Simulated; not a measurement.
ZrAl3 (Cu3Au type), relaxed with PBEsol (plane waves, PAW): a = 4.071 Å, b = 4.071 Å, c = 4.071 Å, α = 90.00°, β = 90.00°, γ = 90.00°.

* **ΔH_f (eV/atom)**: -0.47
* **B₀ by P(V) fit (GPa)**: 109
* **K_Hill (GPa)**: 109
* **G_Hill (GPa)**: 72.1
* **highest Γ mode, no LO–TO term (cm⁻¹)**: 329
* **Θ_D (K)**: 530

### Question
The same phase is relaxed and computed with LDA in the same code. What are the cell and these values now?

### Answer
a = 4.038 Å, b = 4.038 Å, c = 4.038 Å, α = 90.00°, β = 90.00°, γ = 90.00°.

- ΔH_f (eV/atom) = -0.49
- B₀ by P(V) fit (GPa) = 113
- K_Hill (GPa) = 114
- G_Hill (GPa) = 74.9
- highest Γ mode, no LO–TO term (cm⁻¹) = 332
- Θ_D (K) = 538

Standing as an ambient phase not checked: ZrAl3, Cu3Au type. Perhaps ordered models of mixed-site phases: ZrAl3, Cu3Au type. All cells were relaxed under the symmetry of their starts (and spin orders); stability against distortions was not tested throughout. Rows with no word on spin ran without spin polarisation. Spin–orbit coupling is left out wherever it is not named.

Potentials: the later of the program's two PAW sets.

The program is a plane-wave DFT code.

Formation energies count from the lowest solids of the elements computed at the same level, not from gases.
